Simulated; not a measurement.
# Formation energy of zincblende-structured PaS

Level of theory: DFT, PBE, scalar-relativistic, collinear spin; plane waves to 420 eV with PAW datasets, Γ-centred 10×10×10 mesh, 0.05 eV Gaussian smearing. The datasets are the program's generated set soft_2.

This is a trial structure: such lanthanide and actinide compounds mostly take the rock-salt structure.

It takes space group F-43m (No. 216, cubic). Conventional cell: a = 6.160 Å, b = 6.160 Å, c = 6.160 Å, α = 90.00°, β = 90.00°, γ = 90.00°. Pa (site symmetry -43m) has 4 S at 2.67 Å as nearest neighbours. Around S (site symmetry -43m) lie 4 Pa at 2.67 Å. (Neighbours are counted to 15 % beyond the shortest distance.)

The elements were computed in their standard states with the same datasets, cutoff and functional (metals past bismuth relaxed, though not below 94.5 % of their measured volumes, the rest of the way estimated from pressure and bulk modulus). The compound's run is ferromagnetic, with site spin moments Pa 0.67 μB. Absolute energies hang on the potentials; compare differences alone.

Energy of the relaxed cell (2 atoms, smearing extrapolated to zero): -14551.256 eV. Elements, in eV/atom: Pa -13647.811, S -902.059.

Question: What is the formation energy?

Answer: [-14551.256 − (1 × -13647.811 + 1 × -902.059)] / 2 = -0.69 eV/atom, or -67 kJ per mole of atoms.

The value is for 0 K, without zero-point energy. Uncorrected semilocal values for oxides, chalcogenides and halides often miss by tenths of an eV an atom. A negative value shows stability against the elements alone, not against other compounds or structures.

For elements this heavy, spin–orbit coupling would shift levels and gaps; it isn't included here. Site moments are of spin, integrated over atomic spheres.

Time and hardware: 8 of the runs behind this (inputs of 2 atoms) needed 14 s to 3.6 min of wall time each (median 18 s), on 2 threads (processor not recorded). Launch command: `dft run input.yaml --threads 2 --pin off --max-ram 3072MiB --backend cpu --events-out ev --progress --plain --runs-dir out`. The program was a development build.
